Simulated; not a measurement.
HfO$_{2}$ in space group P4_2/nmc (No. 137; Hf on 2a, O on 4d) at seven volumes, plane-wave PAW r²SCAN, shape and atoms relaxed at each. One row is withheld.

```csv
V (Å³/atom),P (GPa)
10.098,23.75
10.431,14.28
10.764,6.44
11.097,-0.01
11.430,-5.25
11.763,?
12.096,-12.68
```

### Question
Fit the shown pressures and predict the withheld one.

### Answer
Third-order Birch–Murnaghan: P = (3/2)B₀(x^(7/2) − x^(5/2))[1 + (3/4)(B′ − 4)(x − 1)] with x = (V₀/V)^(2/3). Least squares on the six rows gives V₀ = 11.098 Å³/atom, B₀ = 190.9 GPa, B′ = 5.91. At V = 11.763, x = 0.9619 and P = -9.35 GPa. The run itself gave -9.43 GPa.

This is a known high-temperature phase of the composition, computed here with static atoms, without thermal motion. The cell was relaxed with r²SCAN under the symmetry of its start; its stability against distortions is not shown here. No spin polarisation was allowed. Scalar-relativistic: spin–orbit coupling is off unless named, which matters more the heavier the elements.

Potentials: the earlier of the program's two PAW sets. The files were generated under PBE; for other functionals the program regenerates the frozen cores, and for LDA and PBEsol the local potential too.
